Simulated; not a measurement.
## LuCrO4 with scf.initial_density.chi_scale changed

All numbers are calculated (PBE, collinear spin, no spin-orbit coupling; PAW set soft_2, 420 eV, k-mesh 8×8×8), not measured. These are the settings of the reference run.

Cell:

```cif
data_structure
_symmetry_space_group_name_H-M 'P 1'
_symmetry_Int_Tables_number 1
_cell_length_a 5.8891
_cell_length_b 5.8891
_cell_length_c 5.8891
_cell_angle_alpha 106.163
_cell_angle_beta 106.163
_cell_angle_gamma 116.313
_cell_volume 155.53
loop_
_atom_site_label
_atom_site_type_symbol
_atom_site_fract_x
_atom_site_fract_y
_atom_site_fract_z
_atom_site_occupancy
Cr1 Cr 0.50000 0.50000 0.00000 1
Cr2 Cr 0.25000 0.75000 0.50000 1
Lu1 Lu 0.00000 0.00000 0.00000 1
Lu2 Lu 0.75000 0.25000 0.50000 1
O1 O 0.07459 0.75982 0.68524 1
O2 O 0.13936 0.32459 0.81477 1
O3 O 0.50982 0.32459 0.18523 1
O4 O 0.07459 0.38936 0.31476 1
O5 O 0.61064 0.92541 0.68524 1
O6 O 0.67541 0.49018 0.81477 1
O7 O 0.67541 0.86064 0.18523 1
O8 O 0.24018 0.92541 0.31476 1
```

The reference run of this cell is solved again as a single point with these keys changed:

| key | reference run | changed run |
| --- | --- | --- |
| scf.initial_density.chi_scale | not typed | 0.3 |

Q: How far do the results move?

A: 

```
                                    quantity  reference run  changed run
energy, changed less reference (meV an atom)              0          0.0
                              pressure (GPa)            0.0          0.0
                        largest force (eV/Å)           0.01         0.01
                        gap on the mesh (eV)           0.00         0.00
                     moment of the cell (μB)           2.00         2.00
```

It took 19 iterations.

Caveats: a single point, atoms not relaxed again.

Of two timed runs behind this (inputs of 12 atoms), the shorter needed 24 s of wall time and the longer 2.8 min, on 8 threads of Intel Xeon Platinum 8375C (Ice Lake). Among them: PBE cell relaxation, 2.8 min. Launch command: `dft run input.yaml --threads 8 --pin off --max-ram 14336MiB --backend cpu --events-out ev --progress --plain --runs-dir out`. The hosts were shared, and the program was a development build.
